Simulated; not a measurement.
## Relaxing TiRe

These are results of DFT PBE, scalar-relativistic, plane waves, PAW, not measurements. (420 eV cutoff, 14×14×14 k-mesh, Gaussian smearing of 0.10 eV, no spin polarisation)

What was changed: biaxial strain in the a-b plane, c and atoms relaxed: +4.0 %.

Spin–orbit coupling is left out, which can shift energies with elements as heavy as these.

Command:

```bash
dft run input.yaml --threads 1 --pin off --max-ram 1331MiB --backend cpu --events-out ev --progress --plain --runs-dir out
```

Input:

```yaml
crystal:
  lattice:
    - [3.2420953529, 0.0, 0.0]
    - [0.0, 3.2420953529, 0.0]
    - [0.0, 0.0, 3.0425817927]
  atoms:
    - { symbol: Ti, position: [0.5, 0.5, 0.5] }
    - { symbol: Re, position: [0.0, 0.0, 0.0] }
basis:
  ecutwfc: 420
kpoints:
  mp_grid: { grid: [14, 14, 14] }
hamiltonian:
  xc: pbe
scf:
  occupations: { method: gaussian, width: 0.1 }
output:
  forces: true
  stress: true
  eigenvalues: true
relax:
  adjacent_minimum: "off"
  f_tol: 0.008
  max_steps: 40
  cell: { stress_tol: 0.015, fix: [a, b, gamma] }
```

F is the free energy. Steps run on the plane waves of an earlier cell, but the last one, and at times one on the way, on a freshly chosen basis, so a repeated geometry can differ a little in energy. The held parts of the cell keep their stress, so P needn't end at zero.

At step 2 the energy rises: a step can overshoot before the optimiser corrects it.

Steps:

| step | F − F(1) (eV) | largest force component (eV/Å) | V (Å³/atom) | P (GPa) |
| --- | --- | --- | --- | --- |
| 1 | 0.0000 | 0.000 | 15.991 | -10.43 |
| 2 | 0.0060 | 0.000 | 15.553 | -4.41 |
| 3 | -0.0041 | 0.000 | 15.830 | -8.34 |
| 4 | -0.0042 | 0.000 | 15.820 | -8.21 |
| 5 | -0.0040 | 0.000 | 15.820 | -8.20 |

Relaxed structure:

```
CELL_PARAMETERS angstrom
3.24210 0.00000 0.00000
0.00000 3.24210 0.00000
0.00000 0.00000 3.01010
ATOMIC_POSITIONS crystal
Ti 0.50000 0.50000 0.50000
Re 0.00000 0.00000 0.00000
```

The structure is tetragonal, space group P4/mmm (No. 123). Conventional cell: a = 3.242 Å, b = 3.242 Å, c = 3.010 Å, α = 90.00°, β = 90.00°, γ = 90.00°. Ti (site symmetry 4/mmm) is surrounded by 8 Re at 2.74 Å and 2 Ti at 3.01 Å. Re (site symmetry 4/mmm) is surrounded by 8 Ti at 2.74 Å and 2 Re at 3.01 Å.

The run converged. The run took roughly 60 core-seconds.